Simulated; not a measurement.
PbI$_{2}$ in space group R-3m (No. 166; Pb on 6c, I on 6c, I on 6c), DFT-PBE with PAW potentials. The conduction-band minimum lies at Γ, with 1 equivalent valley. Second derivatives d²E/dk² of the lowest band at one valley (eV·Å²), along Cartesian directions:

```csv
direction,d²E/dk²
[100],28.50
[010],28.50
[001],3.604
[110],28.50
[101],16.06
[011],16.07
```

Q: Find the principal effective masses, the density-of-states mass and the conductivity mass.

A: Off-diagonal terms follow from H_xy = H[110] − (H_xx + H_yy)/2, and m*/mₑ = 7.620 eV·Å² over each eigenvalue: 0.27, 0.27, 2.1. One valley's DOS mass (m₁m₂m₃)^(1/3) = 0.53, conductivity mass 3/(Σ 1/mᵢ) = 0.38 mₑ.

Q: What effective density of states Nc follows at 300 K for parabolic valleys?

A: Nc = 2.509e19 × 1 × (0.53)^(3/2) ≈ 9.7e18 cm⁻³.

The first step of the workflow began from a Materials Project structure, measured or hypothetical; the Crystallography Open Database files this formula in space group No. 166, but the cells were not matched. It is not the phase usual at ambient conditions (space group No. 164). Symmetry was held in the PBE relaxation; whether a distortion lowers the energy is not shown. A crystal of weakly bound layers computed without a dispersion correction: the cell and the soft elastic constants depend strongly on that. Spin–orbit coupling is left out wherever it is not named.

Potentials: the later of the program's two PAW sets.

Edges and masses are those of Kohn–Sham bands, whose gap is no quasiparticle gap.
